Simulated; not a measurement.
CoMo (rock salt, Fm-3m) at seven volumes, PBEsol in a plane-wave PAW code, scaled uniformly. One row is withheld.

```tsv
V (Å³/atom)	P (GPa)
12.571	26.91
12.986	16.46
13.400	7.57
13.815	0.00
14.229	-6.45
14.644	?
15.058	-16.57
```

Question: Fit the shown pressures and predict the withheld one.

Answer: Third-order Birch–Murnaghan: P = (3/2)B₀(x^(7/2) − x^(5/2))[1 + (3/4)(B′ − 4)(x − 1)] with x = (V₀/V)^(2/3). Least squares on the six rows gives V₀ = 13.815 Å³/atom, B₀ = 232.1 GPa, B′ = 4.36. At V = 14.644, x = 0.9619 and P = -11.91 GPa. The run itself gave -11.92 GPa.

The start of the workflow was typed in or built on a structure type; neither database checked (COD, Materials Project) lists it. Its standing as an ambient phase is unchecked. The cell was relaxed with PBEsol under the symmetry of its start. At this level the phase is mechanically unstable. The workflow began spin-polarised and lost its moments. Its formation energy is positive at this level, so it is also unstable against the elements.

Potentials: the earlier of the program's two PAW sets. The files were generated under PBE; for other functionals the program regenerates the frozen cores, and for LDA and PBEsol the local potential too.
